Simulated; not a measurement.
# Mn started on a Si site in β-Si3N4, 42 atoms, charge −2

Theory: DFT, PBEsol, PAW, plane waves.

Input:

```yaml
crystal:
  lattice:
    - [7.624715, 0.000000, 0.000000]
    - [-3.812357, 6.603197, 0.000000]
    - [0.000000, 0.000000, 8.731299]
  atoms:
    - { symbol: Si, position: [0.171418, 0.767233, 0.083703] }
    - { symbol: Si, position: [0.175979, 0.769694, 0.417341] }
    - { symbol: Si, position: [0.164978, 0.765199, 0.750357] }
    - { symbol: Si, position: [0.232906, 0.405876, 0.085576] }
    - { symbol: Si, position: [0.231572, 0.406982, 0.748542] }
    - { symbol: Si, position: [0.591223, 0.826261, 0.082470] }
    - { symbol: Si, position: [0.588825, 0.820249, 0.418909] }
    - { symbol: Si, position: [0.596117, 0.824430, 0.749567] }
    - { symbol: Si, position: [0.831915, 0.233907, 0.253280] }
    - { symbol: Si, position: [0.833146, 0.235493, 0.583995] }
    - { symbol: Si, position: [0.825252, 0.236142, 0.914078] }
    - { symbol: Si, position: [0.769761, 0.594254, 0.251407] }
    - { symbol: Si, position: [0.762885, 0.590801, 0.580659] }
    - { symbol: Si, position: [0.771990, 0.600820, 0.917075] }
    - { symbol: Si, position: [0.405071, 0.173249, 0.248331] }
    - { symbol: Si, position: [0.405637, 0.171872, 0.581310] }
    - { symbol: Si, position: [0.408262, 0.176187, 0.919251] }
    - { symbol: Mn, position: [0.233393, 0.406360, 0.414948], spin: 1 }
    - { symbol: N, position: [0.336175, 0.672512, 0.080492] }
    - { symbol: N, position: [0.332364, 0.672187, 0.415196] }
    - { symbol: N, position: [0.335870, 0.666875, 0.749858] }
    - { symbol: N, position: [0.667374, 0.333296, 0.248611] }
    - { symbol: N, position: [0.661247, 0.329879, 0.582188] }
    - { symbol: N, position: [0.665138, 0.330026, 0.919613] }
    - { symbol: N, position: [0.330114, 0.029939, 0.082097] }
    - { symbol: N, position: [0.326870, 0.029217, 0.419177] }
    - { symbol: N, position: [0.327254, 0.028839, 0.750777] }
    - { symbol: N, position: [0.971111, 0.300764, 0.077767] }
    - { symbol: N, position: [0.967203, 0.299189, 0.413394] }
    - { symbol: N, position: [0.969115, 0.298745, 0.751719] }
    - { symbol: N, position: [0.700317, 0.667186, 0.082202] }
    - { symbol: N, position: [0.699561, 0.666285, 0.415464] }
    - { symbol: N, position: [0.698116, 0.669014, 0.747579] }
    - { symbol: N, position: [0.675998, 0.973923, 0.252966] }
    - { symbol: N, position: [0.671124, 0.971253, 0.585445] }
    - { symbol: N, position: [0.671689, 0.967294, 0.920521] }
    - { symbol: N, position: [0.024166, 0.694695, 0.249103] }
    - { symbol: N, position: [0.031549, 0.702244, 0.582509] }
    - { symbol: N, position: [0.035505, 0.703005, 0.914869] }
    - { symbol: N, position: [0.301843, 0.333175, 0.250613] }
    - { symbol: N, position: [0.299947, 0.325592, 0.577356] }
    - { symbol: N, position: [0.298760, 0.332638, 0.914567] }
  symmetry: { detect: false }
kpoints:
  mp_grid: { grid: [1, 1, 1], shift: [0.25, 0.25, 0.25] }
hamiltonian:
  xc: pbesol
total_charge: -2
magnetization:
  spin_polarized: true
scf:
  occupations: { method: fermi_dirac, width: 0.01 }
relax:
  f_tol: 0.03
  max_steps: 80
  escape_saddle: false
  adjacent_minimum: "off"
output:
  forces: true
  eigenvalues: true
  populations: true
  charged_corrections: { epsilon: 8 }
```

Command:

```sh
dft run in.yaml --threads 2 --pin off --max-ram 30400MiB --runs-dir r --events-out ev --progress --plain --backend cuda --devices 0, --max-vram 18GiB
```

The program printed, less machine lines and repeats, with […] for rows cut from tables:

```
Pseudopotentials: kind: paw
Functional definition: PBEsol
  exchange = pbesol_x
  correlation = pbesol_c
Crystal: 42 atoms, lattice volume = 439.599 Å³
Basis set: ecut = 420 eV, 8663 PW (Γ), exchange–correlation on 108×108×120 points (8 copies of the dense FFT grid, shifted against one another)
Bands: 145, of which v1, the nominal top of the filled ones, is band 103 counted from 1 (102 counted from 0)
Symmetry: 1 space group operations
k-points: 1
Non-local potential: Si, projectors of the file, l = 0: 2, l = 1: 2, l = 2: 2
Non-local potential: Mn, projectors of the file, l = 0: 3, l = 1: 2, l = 2: 3, l = 3: 1
Non-local potential: N, projectors of the file, l = 0: 2, l = 1: 2, l = 2: 1
PAW form: soft (Blöchl's): semilocal exchange-correlation on the pseudo side does not see the compensation charge
PAW frozen core: Si, regenerated for the run's functional, and the local potential with it (the file was generated under x = pbe(κ = 0.804, μ = 0.2195149727645171), c = pbe(β = 0.06672455060314922))
PAW frozen core: Mn, regenerated for the run's functional, and the local potential with it (the file was generated under x = pbe(κ = 0.804, μ = 0.2195149727645171), c = pbe(β = 0.06672455060314922))
PAW frozen core: N, regenerated for the run's functional, and the local potential with it (the file was generated under x = pbe(κ = 0.804, μ = 0.2195149727645171), c = pbe(β = 0.06672455060314922))
PAW one-centre angular grid: Si, 110 points (default); XC on 64 Gauss nodes
PAW one-centre angular grid: Mn, 590 points (default); XC on 64 Gauss nodes
PAW one-centre angular grid: N, 110 points (default); XC on 64 Gauss nodes
Initial density: superposition of atomic densities (chi_scale 0.1, normalization cell, long waves kept (reshape's long-wave potential 0.37 eV rms))
Starting moments: Σ|m| = 1 μB on 1 of 42 sites
Initial wavefunctions: pseudopotential atomic-orbital guess
Functional: x = pbesol(κ = 0.804, μ = 0.12345679012345678), c = pbesol(β = 0.046)
SCF iter   1: F=—  HF=-23564.431436 eV  |F-HF|=—  |Δ(HF+E_count)|=         —  Δρ=7.48e-2 (↑7.48e-2 ↓6.85e-2)  dr2=1.03e2  dr2_m=8.05e-1  M=1.875 μB ∫|m|=1.878 μB  β_m=0.30  ethr=3.10e-3  ⟨swp⟩=6.0  Hψ=1292  notcnv=0  defer=22
Mixer restart at iter 1: flushing history
preconditioner: auto → Kerker (q_TF=auto, 2.403 Å⁻¹)  [metal: Δε(μ)=0.005 eV  Ē_g=14.673 eV  σ=0.010 eV  W_gap=0.12  n_scr=108 (ndim 8)  ℏωp=24.9 eV  f_vac=0.012  D(μ)=49.30/eV (n_scr^D=708)]
spin=Collinear: Kerker preconditioning applied to the charge; magnetization (m = ρ↑ − ρ↓) channel mixes plain (no charge-response kernel on spin).
SCF iter   2: F=—  HF=-23549.396255 eV  |F-HF|=—  |Δ(HF+E_count)|=    1.50e1  Δρ=4.58e-2 (↑4.58e-2 ↓4.08e-2)  dr2=4.17e1  dr2_m=5.93e-1  M=2.246 μB ∫|m|=2.250 μB  β_m=0.50  ethr=3.10e-3  ⟨swp⟩=3.0  Hψ=558  notcnv=0  defer=74
SCF iter   3: F=—  HF=-23542.750013 eV  |F-HF|=—  |Δ(HF+E_count)|=    6.65e0  Δρ=1.76e-2 (↑1.76e-2 ↓1.54e-2)  dr2=6.80e0  dr2_m=2.71e-1  M=2.999 μB ∫|m|=3.016 μB  β_m=0.75  ethr=3.10e-3  ⟨swp⟩=3.0  Hψ=570  notcnv=0  defer=67
SCF iter   4: F=—  HF=-23541.323442 eV  |F-HF|=—  |Δ(HF+E_count)|=    1.43e0  Δρ=1.58e-2 (↑1.58e-2 ↓9.95e-3)  dr2=2.58e0  dr2_m=9.21e-2  M=3.010 μB ∫|m|=3.110 μB  β_m=0.62  ethr=3.10e-3  ⟨swp⟩=3.5  Hψ=503  notcnv=0  defer=66
SCF iter   5: F=—  HF=-23541.476225 eV  |F-HF|=—  |Δ(HF+E_count)|=   1.53e-1  Δρ=3.39e-3 (↑2.81e-3 ↓3.39e-3)  dr2=8.21e-1  dr2_m=6.99e-3  M=3.012 μB ∫|m|=3.099 μB  β_m=0.81  ethr=1.26e-3  ⟨swp⟩=2.5  Hψ=552  notcnv=0  defer=73
SCF iter   6: F=—  HF=-23541.461743 eV  |F-HF|=—  |Δ(HF+E_count)|=   1.45e-2  Δρ=3.50e-3 (↑3.00e-3 ↓3.50e-3)  dr2=2.98e-1  dr2_m=3.38e-3  M=3.082 μB ∫|m|=3.170 μB  β_m=0.81  ethr=4.00e-4  ⟨swp⟩=3.0  Hψ=351  notcnv=0  defer=69
SCF iter   7: F=—  HF=-23542.330647 eV  |F-HF|=—  |Δ(HF+E_count)|=         —  Δρ=2.97e-2 (↑2.97e-2 ↓2.75e-2)  dr2=4.41e-1  dr2_m=2.97e0  M=5.000 μB ∫|m|=5.015 μB  β_m=1.00  ethr=1.46e-4  ⟨swp⟩=3.0  Hψ=522  notcnv=0  defer=69
Mixer restart at iter 7: flushing history
[…]
SCF 1 converged in 16 iterations: F = -23541.905584 eV  dr2 = 8.93e-6
  greatest PAW one-centre occupation: 1.004 electrons in one spin orbital (limit 2), on the Mn atom at site 17 (counted from 0), in its partial waves of l = 1
relax step   1: F+E_penalty+E_count = -23541.90558373 eV  Δ(F+E_penalty+E_count) = +0.000e0 eV  max|allowed force component| = 6.789e0 eV/Å  Δτ_max = 0.0000 Å  (16 SCF iters, dr2 threshold 2.25e-5 eV, accepted)
Initial density: handed on by an earlier stage of this run
Starting moments: Σ|m| = 1 μB on 1 of 42 sites; this step starts from the density that it was given
Initial wavefunctions: those handed on with the density
[…]
preconditioner: auto → Resta (q_TF=auto, 2.403 Å⁻¹)  ε∞=4.3  [insulator: Δε(μ)=1.278 eV  Ē_g=13.760 eV  σ=0.010 eV  W_gap=1.00  n_scr=108 (ndim 8)  ℏωp=24.9 eV  f_vac=0.034  D(μ)=0.00/eV (n_scr^D=0)  ε∞_Penn≈4.3]
spin=Collinear: Resta preconditioning applied to the charge; magnetization (m = ρ↑ − ρ↓) channel mixes plain (no charge-response kernel on spin).
relax step   2: F+E_penalty+E_count = -23543.89926367 eV  Δ(F+E_penalty+E_count) = -1.994e0 eV  max|allowed force component| = 4.236e0 eV/Å  Δτ_max = 0.0922 Å  (8 SCF iters, dr2 threshold 1.00e-4 eV, accepted)
preconditioner: auto → Resta (q_TF=auto, 2.403 Å⁻¹)  ε∞=4.2  [insulator: Δε(μ)=1.761 eV  Ē_g=13.793 eV  σ=0.010 eV  W_gap=1.00  n_scr=108 (ndim 8)  ℏωp=24.9 eV  f_vac=0.034  D(μ)=0.00/eV (n_scr^D=0)  ε∞_Penn≈4.2]
spin=Collinear: Resta preconditioning applied to the charge; magnetization (m = ρ↑ − ρ↓) channel mixes plain (no charge-response kernel on spin).
relax step   3: F+E_penalty+E_count = -23545.00636340 eV  Δ(F+E_penalty+E_count) = -1.107e0 eV  max|allowed force component| = 4.551e-1 eV/Å  Δτ_max = 0.1673 Å  (7 SCF iters, dr2 threshold 1.00e-4 eV, accepted)
preconditioner: auto → Resta (q_TF=auto, 2.403 Å⁻¹)  ε∞=4.2  [insulator: Δε(μ)=1.803 eV  Ē_g=13.789 eV  σ=0.010 eV  W_gap=1.00  n_scr=108 (ndim 8)  ℏωp=24.9 eV  f_vac=0.035  D(μ)=0.00/eV (n_scr^D=0)  ε∞_Penn≈4.2]
spin=Collinear: Resta preconditioning applied to the charge; magnetization (m = ρ↑ − ρ↓) channel mixes plain (no charge-response kernel on spin).
relax step   4: F+E_penalty+E_count = -23544.87079361 eV  Δ(F+E_penalty+E_count) = +1.356e-1 eV  max|allowed force component| = 9.495e-1 eV/Å  Δτ_max = 0.1065 Å  (8 SCF iters, dr2 threshold 1.29e-5 eV, rejected (line search))
[…]
preconditioner: auto → Resta (q_TF=auto, 2.403 Å⁻¹)  ε∞=4.2  [insulator: Δε(μ)=1.810 eV  Ē_g=13.794 eV  σ=0.010 eV  W_gap=1.00  n_scr=108 (ndim 8)  ℏωp=24.9 eV  f_vac=0.034  D(μ)=0.00/eV (n_scr^D=0)  ε∞_Penn≈4.2]
spin=Collinear: Resta preconditioning applied to the charge; magnetization (m = ρ↑ − ρ↓) channel mixes plain (no charge-response kernel on spin).
[…]
SCF 5 converged in 9 iterations: F = -23545.048457 eV  dr2 = 9.45e-8
relax step   5: F+E_penalty+E_count = -23545.04845749 eV  Δ(F+E_penalty+E_count) = -4.209e-2 eV  max|allowed force component| = 1.099e-1 eV/Å  Δτ_max = 0.0532 Å  (9 SCF iters, accepted)
[…]
preconditioner: auto → Resta (q_TF=auto, 2.403 Å⁻¹)  ε∞=4.3  [insulator: Δε(μ)=1.820 eV  Ē_g=13.783 eV  σ=0.010 eV  W_gap=1.00  n_scr=108 (ndim 8)  ℏωp=24.9 eV  f_vac=0.034  D(μ)=0.00/eV (n_scr^D=0)  ε∞_Penn≈4.3]
spin=Collinear: Resta preconditioning applied to the charge; magnetization (m = ρ↑ − ρ↓) channel mixes plain (no charge-response kernel on spin).
SCF iter   2: F=—  HF=-23545.049525 eV  |F-HF|=—  |Δ(HF+E_count)|=   7.38e-3  Δρ=9.60e-4 (↑9.60e-4 ↓9.25e-4)  dr2=1.02e-3  dr2_m=3.29e-3  M=5.000 μB ∫|m|=5.027 μB  β_m=0.65  ethr=3.62e-6  ⟨swp⟩=2.5  Hψ=547  notcnv=0  defer=73
SCF iter   3: F=—  HF=-23545.050830 eV  |F-HF|=—  |Δ(HF+E_count)|=   1.30e-3  Δρ=1.21e-4 (↑9.85e-5 ↓1.21e-4)  dr2=1.46e-4  dr2_m=1.03e-5  M=5.000 μB ∫|m|=5.027 μB  β_m=0.61  ethr=4.96e-7  ⟨swp⟩=2.0  Hψ=500  notcnv=0  defer=73
SCF iter   4: F=—  HF=-23545.050807 eV  |F-HF|=—  |Δ(HF+E_count)|=   2.31e-5  Δρ=4.31e-5 (↑4.31e-5 ↓3.32e-5)  dr2=1.15e-5  dr2_m=1.38e-6  M=5.000 μB ∫|m|=5.027 μB  β_m=0.77  ethr=7.13e-8  ⟨swp⟩=2.0  Hψ=468  notcnv=0  defer=73
SCF iter   5: F=—  HF=-23545.050809 eV  |F-HF|=—  |Δ(HF+E_count)|=   1.85e-6  Δρ=1.09e-5 (↑1.09e-5 ↓8.10e-6)  dr2=1.29e-6  dr2_m=8.24e-8  M=5.000 μB ∫|m|=5.027 μB  β_m=0.79  ethr=5.62e-9  ⟨swp⟩=2.0  Hψ=491  notcnv=0  defer=73
SCF iter   6: F=—  HF=-23545.050809 eV  |F-HF|=—  |Δ(HF+E_count)|=   1.75e-7  Δρ=6.75e-6 (↑6.75e-6 ↓2.86e-6)  dr2=2.78e-7  dr2_m=3.30e-8  M=5.000 μB ∫|m|=5.027 μB  β_m=0.72  ethr=6.30e-10  ⟨swp⟩=2.0  Hψ=495  notcnv=0  defer=73
SCF iter   7: F=-23545.050809 eV  HF=-23545.050809 eV  |F-HF|=1.93e-8  |Δ(HF+E_count)|=   1.56e-9  Δρ=1.27e-6 (↑1.27e-6 ↓1.14e-6)  dr2=2.65e-8  dr2_m=9.50e-10  M=5.000 μB ∫|m|=5.027 μB  ethr=4.88e-11  ⟨swp⟩=11.5  Hψ=1505  notcnv=0
SCF 6 converged in 7 iterations: F = -23545.050809 eV  dr2 = 2.65e-8
relax step   6: F+E_penalty+E_count = -23545.05080871 eV  Δ(F+E_penalty+E_count) = -2.351e-3 eV  max|allowed force component| = 2.720e-2 eV/Å  Δτ_max = 0.0267 Å  (7 SCF iters, accepted)
SCF converged after 7 iterations
Magnetization: 5.0000 μB (105.0000 up, 100.0000 down)
Absolute magnetization: 5.0280 μB (∫|ρ↑−ρ↓|, with the PAW one-centre terms)
Spin contamination: 0.0106 ħ² per cell (⟨S²⟩ above its minimum at these occupations)
Per-site moments (μB) at R_I (Å): [(0.0007199667089473544, 0.7113223994745422), (0.005036017143904872, 0.6829492431055211), (0.0006479417331577387, 0.7114390772966072), (0.005533018319253666, 0.677527573410387), (0.005485185383783061, 0.6774498947839401), (0.0010597151014123014, 0.7089244672405813), (0.004279316779454211, 0.6854004658333496), (0.0011824475630825657, 0.709092504727452), (0.00507100
Free energy (F): -23545.050809 eV
Harris-Foulkes:  -23545.050809 eV  (|F-HF|=1.93e-8)
Internal energy: -23545.050809 eV  (E = F + TS)
E sigma→0 (E₀):  -23545.050809 eV
Fermi energy:    11.256355 eV
--- Per-component energies (eV) ---
  E_band       = -107.977172
  E_kinetic    = 4343.031461
  E_local      = -9496.050909  (includes V_loc(G=0)·N_el)
  E_nonlocal   = 1775.762747
  E_hartree    = 3473.847802
  E_xc         = -2535.622254
  E_vxc        = -2850.668065  (∫ρ·V_xc dr)
  E_paw        = -12716.311749  (= ΣΔE_a)
  E_vpaw       = -827.755742  (= ΣTr[D̂ρ^β])
  E_aug_tail   = 0.002422  (compensation charges beyond the density's cutoff)
  E_ewald      = -8391.090881
  E_core_change = 1.380553  (= ΣΔE_core)
  E_smearing   = -0.000000  (= −TS)
  E_closure    = -0.000000  (closes the sum)
  E_deformation_potential = -32.969840  (in the stress; not in F)
  Σ components = -23545.050809   (vs F -23545.050809, Δ=0.00e0)
--- Forces (eV/Å), atoms counted from 1 ---
  atom   1  Si     0.00353030     0.00145881    -0.00564724
  atom   2  Si    -0.00548500     0.02320844     0.00085236
  atom   3  Si     0.00393570     0.00201726     0.00463414
  atom   4  Si     0.00630751    -0.01019871     0.02497015
  atom   5  Si     0.00022445    -0.00762897    -0.02182209
  atom   6  Si    -0.00133460    -0.00362397     0.00463953
  atom   7  Si    -0.01924503     0.01580108     0.00601309
  atom   8  Si     0.00245172    -0.00160747    -0.00886561
  atom   9  Si    -0.00322625    -0.00012049     0.00520442
  atom  10  Si    -0.01222469     0.00055620    -0.00636450
  atom  11  Si    -0.00536561     0.00732326    -0.00131279
  atom  12  Si     0.00760841    -0.01354917    -0.01105606
  atom  13  Si     0.01326078    -0.01489630     0.01872143
  atom  14  Si    -0.00101006    -0.01320767    -0.00568455
  atom  15  Si    -0.00188934    -0.00614092     0.00464286
  atom  16  Si     0.00164595    -0.00397075    -0.00323662
  atom  17  Si    -0.01123251    -0.01074954    -0.00258493
  atom  18  Mn    -0.01583357    -0.00962623    -0.00298571
  atom  19  N     -0.00188737     0.00611706    -0.00890962
  atom  20  N     -0.00594785     0.00269054    -0.00260818
  atom  21  N     -0.00026540     0.00829174     0.00862769
  atom  22  N     -0.00062809     0.00939843     0.00321357
  atom  23  N     -0.00307117     0.01423539    -0.00319209
  atom  24  N     -0.00332564     0.00820666    -0.00014145
  atom  25  N      0.00024618    -0.01111991    -0.01017497
  atom  26  N      0.00294940    -0.00445298     0.00178608
  atom  27  N      0.00008865    -0.01272169     0.00794250
  atom  28  N      0.01092067     0.01280438     0.01239032
  atom  29  N     -0.00709419     0.00510505     0.00541161
  atom  30  N      0.01853107     0.01262737    -0.00929564
  atom  31  N      0.00273990     0.00571935     0.01463978
  atom  32  N      0.02024177     0.00367434    -0.00274275
  atom  33  N      0.00319089     0.00197477    -0.01073810
  atom  34  N     -0.00970963    -0.02253337    -0.00293939
  atom  35  N     -0.01258370    -0.01530094     0.00222291
  atom  36  N      0.00760195    -0.00369456    -0.00060149
  atom  37  N      0.00645059    -0.00726050     0.00145924
  atom  38  N      0.00499834    -0.00594869    -0.00371253
  atom  39  N     -0.00685014     0.00180967     0.00142567
  atom  40  N      0.01043559     0.02720042    -0.00098867
  atom  41  N      0.00866923     0.01966536    -0.00299290
  atom  42  N     -0.00779531    -0.01153677    -0.00020630
  max |Σ_I F_I| component: 2.39e-5 eV/Å
--- Charged-cell corrections in eV (Makov–Payne, q = -2.000 e, ε = 8.000) ---
  F (periodic)     = -23545.050809  (uncorrected; the corrections below are reported, never added to it)
  E_corr1          = +1.334150  (monopole, q²α_M/2εL)
  F Makov-Payne    = -23543.716659  (F + E_corr1; no measured alignment; for a localised charge, not one spread in a band: unchecked)
--- Band table (eV) ---
  k-point 0 ↑: bands = ["-70.1297", "-39.0932", "-39.0822", "-38.9706", "-9.5472", "-9.1133", "-8.9373", "-8.7997", "-8.4688", "-8.1399", "-7.9189", "-7.7950", "-7.5699", "-7.4553", "-7.3211", "-7.0736", "-6.8824", "-6.7910", "-6.6975", "-6.4926", "-6.4544", "-6.4268", "-6.3576", "-6.2758", "-6.0140", "-5.8086", "-5.7253", "-5.5250", "-1.4406", "-0.9371", "-0.8857", "-0.7921", "-0.4571", "-0.3387" …
  k-point 0 ↓: bands = ["-65.7844", "-34.8556", "-34.8334", "-34.6963", "-9.5349", "-9.1027", "-8.9191", "-8.7814", "-8.4526", "-8.1114", "-7.9082", "-7.7820", "-7.5548", "-7.4372", "-7.3070", "-7.0484", "-6.8588", "-6.7803", "-6.6823", "-6.4837", "-6.4410", "-6.4128", "-6.3445", "-6.2588", "-5.9183", "-5.7174", "-5.6289", "-5.4164", "-1.4262", "-0.9171", "-0.8679", "-0.7710", "-0.4439", "-0.3180" …
--- Relaxed structure (6 steps of the walk, 5 accepted, 0 SCFs on fresh bases) ---
  F+E_penalty+E_count = -23545.05080871 eV   max|allowed force component| = 2.720e-2 eV/Å
  atoms:
    - { symbol: Si, position: [0.17291196679165138, 0.7625386156066991, 0.08362560001275013] }
    - { symbol: Si, position: [0.17705828047096372, 0.7763996597869827, 0.41634100408345864] }
    - { symbol: Si, position: [0.17294014451912237, 0.7625567219070543, 0.7490902852490848] }
    - { symbol: Si, position: [0.2290235871466899, 0.40046385082464825, 0.08165742214870869] }
    - { symbol: Si, position: [0.228955967086413, 0.40049212038694393, 0.7510188972727334] }
    - { symbol: Si, position: [0.5903080108982546, 0.8245088267565712, 0.08242309506997168] }
    - { symbol: Si, position: [0.595516661736909, 0.8337736389301108, 0.4162595151850743] }
    - { symbol: Si, position: [0.5903662826610558, 0.824464680951336, 0.750239828248175] }
    - { symbol: Si, position: [0.8265596401235338, 0.23383809677893172, 0.25090257539287486] }
    - { symbol: Si, position: [0.8265107709780211, 0.2338013563239468, 0.5816206819939032] }
    - { symbol: Si, position: [0.8238694600251903, 0.23315878777843982, 0.9162983457268371] }
    - { symbol: Si, position: [0.7647775399426076, 0.5928198508276356, 0.24964015593136082] }
    - { symbol: Si, position: [0.7648012268378372, 0.5928081065105889, 0.5828381653245583] }
    - { symbol: Si, position: [0.7659701496418374, 0.5927612763830683, 0.9162810318187069] }
    - { symbol: Si, position: [0.4079221539772978, 0.17433342252082296, 0.2457256047884288] }
    - { symbol: Si, position: [0.40781000735171585, 0.17438539119009555, 0.5869076428627131] }
    - { symbol: Si, position: [0.402403489017749, 0.1702637339961801, 0.9163297976204473] }
    - { symbol: Mn, position: [0.2442430132622829, 0.4087641405670551, 0.4163036711466268] }
    - { symbol: N, position: [0.3310012273796607, 0.6616122735820134, 0.08020181897925946] }
    - { symbol: N, position: [0.3441516638393549, 0.6980518635283276, 0.41618932257103747] }
    - { symbol: N, position: [0.3310704437545663, 0.6616336530516687, 0.7526064194450431] }
    - { symbol: N, position: [0.6677636054577928, 0.33474415713605277, 0.24597291361964968] }
    - { symbol: N, position: [0.6677026927548911, 0.3347173186750741, 0.5865148902074299] }
    - { symbol: N, position: [0.6630342371327447, 0.3327084742298007, 0.916418213359787] }
    - { symbol: N, position: [0.3371011997810712, 0.022088600614397623, 0.08069056751745375] }
    - { symbol: N, position: [0.327794412200009, 0.03979653184822236, 0.4163430938834131] }
    - { symbol: N, position: [0.3370436307891397, 0.022125450980132546, 0.7519557166964674] }
    - { symbol: N, position: [0.9679350051440132, 0.3035401855464749, 0.08136903553616352] }
    - { symbol: N, position: [0.9512759703283, 0.2915985462632444, 0.41629170116121894] }
    - { symbol: N, position: [0.9678071520323968, 0.3038902238704844, 0.7511889896204539] }
    - { symbol: N, position: [0.7006960936294653, 0.6723238993723868, 0.08161499871199303] }
    - { symbol: N, position: [0.70155580819191, 0.6747853244862015, 0.4162919132506159] }
    - { symbol: N, position: [0.7007328188318359, 0.6722938763969747, 0.7509690586071961] }
    - { symbol: N, position: [0.6740403816861761, 0.9712773676869492, 0.24472301115497436] }
    - { symbol: N, position: [0.6739719306924391, 0.9711841538249265, 0.5878530279575205] }
    - { symbol: N, position: [0.6690751548778525, 0.9695516715002058, 0.9162935509392222] }
    - { symbol: N, position: [0.027587051893478765, 0.70389946689857, 0.2492983823751315] }
    - { symbol: N, position: [0.027653184415951604, 0.7038606302544514, 0.5833017844549616] }
    - { symbol: N, position: [0.027381933576949846, 0.6975476405737735, 0.9163124791141699] }
    - { symbol: N, position: [0.3100852408416634, 0.3238187627391559, 0.22711768168244698] }
    - { symbol: N, position: [0.3098658753444791, 0.32372870131974957, 0.605564294758048] }
    - { symbol: N, position: [0.29046493295472453, 0.31986994759364995, 0.9162958145199288] }
--- Löwdin populations: 42 sites ---
  site symbol       q [e]    m [muB]
     0     Si      2.6142     0.0027
     1     Si      2.6371     0.0203
[…]
    40      N      6.0502     0.0869
    41      N      5.9909     0.0141
  spilling = 0.014278 (of n_electrons = 205.000000)
```

Total energies depend on the potentials used, so only differences within one code and one set of settings carry meaning.

One k point and one spin start were run, so the state needn't be the lowest, and an added charge can sit in a band of the host.

Time: 30 s of wall time on one NVIDIA H100 with 2 processor threads, on a host shared with other runs; peak host memory 1.3 GiB.
